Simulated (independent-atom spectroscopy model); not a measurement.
**Electron backscattering and penetration of Th₂TeN₂**

Material: Th₂TeN₂, density 9.435 g/cm³ (from a cell in the Crystallography Open Database). Simulated by single-scattering Monte Carlo in a thick homogeneous target (6000 tracks per energy, so values carry statistical noise): Dirac partial-wave elastic cross sections of free atoms and continuous slowing down by the Joy-Luo formula, without straggling or secondary electrons. Tracks are followed down to 3 % of the beam energy or 100 eV, whichever is larger.

Beam tilt 0° from the normal.

```csv
beam (keV),backscatter coefficient,mean exit energy / beam energy,depth holding 99 % of tracks (nm),median deposition depth (nm),radius holding 90 % of exits (nm)
3,0.43,0.74,71,20,31
7,0.44,0.75,230,65,110
20,0.46,0.77,1100,310,560
```

Run: 0.96 s of CPU time on 1 thread of Intel(R) Xeon(R) Processor @ 2.60GHz (shared host), peak memory 0.87 GiB.
